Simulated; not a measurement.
## Is this PbF stable against decomposition?

Theory: DFT PBE, scalar-relativistic, plane waves, PAW. Settings: cutoff 420 eV, Γ-centred meshes spaced at most about 0.3 Å⁻¹, and about 0.25 Å⁻¹ or finer for metals (2π included), Gaussian smearing. No spin polarisation.

Formation energies are uncorrected and refer to the elements' standard structures at the same level (F₂ as a molecule).

These are static total energies at zero pressure. These runs have no spin–orbit coupling, which can matter for Pb. In PbF R-3m an odd number of electrons in the primitive cell allows no gap without spin; a larger cell or a magnetic state could open one.

The competitors are the elements and 3 reference phases of this chemical system (from databases or known types: PbF2, PbF3, PbF4), relaxed at the same level; other known phases may be missing.

The candidate was reached from: close-packed metal layers stacked A, repeated with a shift to B.

```xyz
2
Lattice="2.1240 1.2263 2.6429 -2.1240 1.2263 2.6429 0.0000 -2.4526 2.6429" Properties=species:S:1:pos:R:3 pbc="T T T"
Pb    0.0000    0.0000    0.0000
F     0.0000    0.0000    3.9643
```

The lowest competing mixture at this composition:

```
phase      space group             source  share of atoms  ΔE_f (eV/atom)
   Pb                -            element          0.2500         -0.0066
 PbF2  Fm-3m (No. 225)  Materials Project          0.7500          -2.371
```

The lowest database cell of Pb (-0.0066) lies slightly below the reference, hence the non-zero entry.

Question: What are the hull's energy here, the candidate's formation energy and its margin?

Answer: The hull lies at -1.780 eV/atom, the weighted sum of the last column. The candidate has -1.342 eV/atom, which is 0.44 eV/atom above it. The candidate matches no cell in the subsets of the Crystallography Open Database and the Materials Project at hand. A phase this far over the hull is unlikely to be made.
